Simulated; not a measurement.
**Question.** AlRu (CsCl type, Pm-3m) is relaxed with PBE in a plane-wave PAW code. What lattice parameters of the conventional cell result?

**Answer.** a = 3.004 Å.

Symmetry was held in the PBE relaxation. The run is not spin-polarised.

Potentials: the later of the program's two PAW sets.
